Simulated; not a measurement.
Level of theory: DFT, r²SCAN, scalar-relativistic, no spin polarisation; plane waves to 600 eV with PAW datasets, Γ-centred 8×8×8 mesh, 0.05 eV Gaussian smearing. The datasets are the program's generated set soft_2.

The calculation on XAg, where X is one element, gave:

- Space group: Pm-3m (No. 221) at a tolerance of 0.01 Å
- Conventional cell: a = 4.219 Å, b = 4.219 Å, c = 4.219 Å, α = 90.00°, β = 90.00°, γ = 90.00°
- Volume: 37.54 Å³/atom
- Band gap: zero (metallic)
- Density of states at the Fermi level: 1.2 states/(eV·atom)
- Bader charges: X 1.13; Ag -1.13 e
- Formation energy from the elements (0 K, uncorrected): -0.13 eV/atom
- Bulk modulus (Birch–Murnaghan): 24 GPa

Sites: X on 1a, Ag on 1b.

Which element is X?
A. Ra
B. Ac
C. Th
D. Fr

A. X is Ra, so the compound is RaAg.

The structure was built from a prototype; whether the compound forms in it isn't claimed.

For elements this heavy, spin–orbit coupling would shift levels and gaps; it isn't included here.

Wall time of the runs with 2 atoms in the input, where recorded: r2SCAN fixed-volume relaxation (5 runs), 33 to 40 s each; r2SCAN single point, 71 s. They ran on 2 threads (processor not recorded). This isn't a like-for-like benchmark. The program was a development build.
